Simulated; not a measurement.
Data:

NaMoO₂:
```cif
data_Mo2Na2O4
_chemical_formula_sum 'Na2 Mo2 O4'
_space_group_name_H-M_alt 'P 1'
_space_group_IT_number 1
_cell_length_a 5.02445
_cell_length_b 3.20430
_cell_length_c 5.86585
_cell_angle_alpha 90.000
_cell_angle_beta 109.055
_cell_angle_gamma 90.000
loop_
_space_group_symop_operation_xyz
  'x, y, z'
loop_
_atom_site_label
_atom_site_type_symbol
_atom_site_fract_x
_atom_site_fract_y
_atom_site_fract_z
_atom_site_occupancy
Na1 Na 0.50000 0.00000 0.50000 1
Mo1 Mo 0.00000 0.00000 0.00000 1
O1 O 0.26798 0.00000 0.78141 1
O2 O 0.73202 0.00000 0.21859 1
Na2 Na 0.00000 0.50000 0.50000 1
Mo2 Mo 0.50000 0.50000 0.00000 1
O3 O 0.76798 0.50000 0.78141 1
O4 O 0.23202 0.50000 0.21859 1
```
The run is spin-polarised.

This is the r²SCAN-relaxed structure.

Problem. All from DFT-r²SCAN with PAW potentials, unless another level is named. Give the magnetic order.

Solution. antiferromagnetic.

Problem. Predict the Bader charges.

Solution. Na +0.87, Mo +1.78, O -1.33 e.

Space group C2/m. The first step of the workflow began from a Materials Project structure, measured or hypothetical; the Crystallography Open Database copy checked does not list it. Its standing as an ambient phase is unchecked. The r²SCAN relaxation kept the symmetry of its start, as lowered by the spin order; its stability against distortions is not shown here. Spin order of the final state: antiferromagnetic, chosen from 4 collinear starts compared on coarse meshes (ties went to the first, and starts can fall back to one state), not a proven ground state. Other orbital occupations within this spin state were not tried. No Hubbard U is applied.

Potentials: the later of the program's two PAW sets.
